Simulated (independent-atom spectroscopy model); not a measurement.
## Sm₂Al₂Fe₁₅: ion backscattering

Material: Sm₂Al₂Fe₁₅, density 7.58 g/cm³ (from a DFT-relaxed cell). Calculated for a thin film: kinematic factor at the mean atomic weight, Rutherford cross section in the laboratory frame with L'Ecuyer screening, area = atoms × cross section. Energy loss, isotope splitting and nuclear resonances are left out, resolution is ideal, and atoms about as light as the ion give no peak.

Conditions: 1.5 MeV ⁴He ions, scattering angle 120°.

| energy (keV) | assignment | relative intensity | kinematic factor | cross section (b/sr) |
| --- | --- | --- | --- | --- |
| 958 | Al | 3.3 | 0.6384 | 0.673 |
| 1209 | Fe | 100.0 | 0.8062 | 2.74 |
| 1385 | Sm | 75.4 | 0.9232 | 15.5 |
